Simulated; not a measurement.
RbGdS2:
```
RbGdS2
1.0
    2.05696     1.18759     7.65711
   -2.05696     1.18759     7.65711
    0.00000    -2.37517     7.65711
Gd S Rb
1 2 1
Direct
  0.50000   0.50000   0.50000
  0.23129   0.23129   0.23129
  0.76871   0.76871   0.76871
  0.00000   0.00000   0.00000
```
Starting moments (μB, in the order of the atoms Gd S S Rb): 7.1 0.0 0.0 0.0.

Relaxed with r²SCAN. Special points in fractions of this cell's reciprocal vectors: Γ (0.000, 0.000, 0.000); T (0.500, 0.500, 0.500); H2 (0.817, 0.183, 0.500); H0 (0.500, -0.183, 0.183); L (0.500, 0.000, 0.000); S0 (0.341, -0.341, 0.000); S2 (0.659, 0.000, 0.341); F (0.500, 0.000, 0.500).

Problem. List the band energies nearest the valence-band maximum at these points for the unnamed program at the r²SCAN level (PAW).

Solution. In eV from the valence-band maximum; about four levels below and three above (degenerate sets whole), none deeper than 8.9 eV; points with the same levels are listed once.

```tsv
k	below	above
Γ ↑	-1.84 -1.84 -0.22 0.00 0.00	3.53 3.53 3.69
T ↑	-1.80 -1.80 -0.94 -0.09 -0.09	3.59 3.59 3.92
H2 ↑	-1.99 -1.30 -1.29 -1.09	3.73 4.48 4.73
L ↑	-1.56 -1.39 -1.03 -0.77	2.80 4.82 5.12
S0 ↑	-2.01 -1.31 -1.28 -1.08	3.75 4.57 4.64
F ↑	-1.65 -1.63 -0.66 -0.65	2.39 5.04 5.27
Γ ↓	-1.69 -1.69 -0.55 -0.30 -0.30	3.03 3.15 3.15
T ↓	-1.64 -1.64 -1.22 -0.39 -0.39	2.99 3.15 3.15
H2 ↓	-1.85 -1.27 -1.26 -1.04	3.05 3.07 3.08
L ↓	-1.43 -1.29 -1.14 -0.86	3.05 3.09 3.10
S0 ↓	-1.86 -1.28 -1.26 -1.03	3.05 3.07 3.07
F ↓	-1.54 -1.52 -0.77 -0.75	2.84 3.06 3.09
```

Space group R-3m. The workflow started from an entry of the Crystallography Open Database (COD, 293 K). Its standing as an ambient phase is unchecked. Symmetry was held in the r²SCAN relaxation; its stability against distortions is not shown here. Magnetic state: ferromagnetic, the only order run, not a proven ground state. The cell computed holds one magnetic atom, so no antiferromagnetic order was within reach. The 4f shell of Gd³⁺ is half filled, with all seven orbitals of one spin occupied, so this high-spin state leaves no choice of 4f orbital occupation. No Hubbard U is applied. Scalar-relativistic: spin–orbit coupling is off unless named, which matters more the heavier the elements.

Potentials: the later of the program's two PAW sets.
